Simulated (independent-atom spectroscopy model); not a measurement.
X-ray reflectivity of Ti / Au / MoSe₂ / PbS / Al₂O₃

Model calculation of the specular X-ray reflectivity by Parratt recursion with Névot-Croce roughness and Henke factors; no beam divergence or background; θ is the grazing angle of incidence, not 2θ. Photon energy 8047.8 eV; layers from the top.

| layer | density (g/cm³) | thickness (nm) | roughness of its top (nm) |
| --- | --- | --- | --- |
| Ti | 4.17 | 21 | 0.58 |
| Au | 16.6 | 7.8 | 0.45 |
| MoSe₂ | 6.16 | 13.4 | 0.92 |
| PbS | 7.04 | 30.1 | 0.92 |
| Al₂O₃ | 3.95 | substrate | 0.67 |

(θ (°), log₁₀ R): (0.060, -0.02), (0.070, -0.02), (0.080, -0.02), (0.090, -0.02), (0.100, -0.03), (0.110, -0.03), (0.120, -0.03), (0.130, -0.04), (0.140, -0.04), (0.150, -0.05), (0.160, -0.05), (0.170, -0.05), (0.180, -0.06), (0.190, -0.06), (0.200, -0.07), (0.210, -0.08), (0.220, -0.09), (0.230, -0.10), (0.240, -0.11), (0.250, -0.12), (0.260, -0.14), (0.270, -0.17), (0.280, -0.20), (0.290, -0.26), (0.300, -0.34), (0.310, -0.49), (0.320, -0.79), (0.330, -1.33), (0.340, -1.14), (0.350, -0.68), (0.360, -0.47), (0.370, -0.38), (0.380, -0.35), (0.390, -0.34), (0.400, -0.37), (0.410, -0.41), (0.420, -0.47), (0.430, -0.55), (0.440, -0.63), (0.450, -0.67), (0.460, -0.67), (0.470, -0.63), (0.480, -0.59), (0.490, -0.56), (0.500, -0.55), (0.510, -0.55), (0.520, -0.55), (0.530, -0.58), (0.540, -0.63), (0.550, -0.71), (0.560, -0.81), (0.570, -0.91), (0.580, -1.02), (0.590, -1.11), (0.600, -1.17), (0.610, -1.22), (0.620, -1.25), (0.630, -1.29), (0.640, -1.32), (0.650, -1.35)

The reflectivity stays below one half from 0.3° on. Away from its ends the grid shows 2 minima deeper than 0.02 in log₁₀ R, and log₁₀ R is -1.3 at 0.65°.
